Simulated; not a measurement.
# KAu2: reading a single point

```yaml
crystal:
  lattice:
    - [0.02153, 4.71102, 0.00419]
    - [3.69618, -2.33505, 3.99551]
    - [3.73587, 2.36885, -4.01229]
  atoms:
    - { symbol: Au, position: [0.26775, 0.30389, 0.07512] }
    - { symbol: Au, position: [0.36497, 0.85252, 0.69092] }
    - { symbol: Au, position: [0.67635, 0.06752, 0.24392] }
    - { symbol: Au, position: [0.63823, 0.72803, 0.96278] }
    - { symbol: K, position: [0.91214, 0.69441, 0.33611] }
    - { symbol: K, position: [0.01294, 0.31117, 0.69643] }
```

Level: PBE, no spin polarisation; 420 eV; 5×4×4 (shifted by 0, 0.5, 0.5 steps) mesh; fermi-dirac occupations (width 0.0634 eV); the program, fixed geometry.

What happens at the Fermi level?

It is a metal, with about 1.3 states/eV a cell as the mean within 0.25 eV of the Fermi level, mostly Au s (50 %), Au d (18 %) and K s (16 %).

What does the stress say?

The pressure is 14.7 GPa (compression positive), so with the atoms held at these fractions the cell would first expand; the forces are large, so a full relaxation may end otherwise. The principal stresses 7.2, 12.9, 24.0 GPa differ, so its shape would change too.

Is it stable against the elements?

0.15 eV an atom against the elements' usual phases (free molecules for gases, crystals otherwise, with no correction for O₂ or N₂), so at this geometry it isn't bound against them. Relaxing would lower it.

Which atom feels the largest force, and which way?

The largest is on Au3: 5.73 eV/Å, components (5.39, -1.75, -0.84). It makes 156° with the line to a nearest neighbour, Au4 at 2.32 Å, pointing away from it.

Origin: a known structure type with other elements, at an estimated volume, so it need not be a known compound. Caveats: the k mesh is coarse if the cell is a metal; atoms or cell far from equilibrium.

Timing: the run behind this (6 atoms in its input) took 65 s (wall time) on one thread (processor not recorded). The program was a development build.
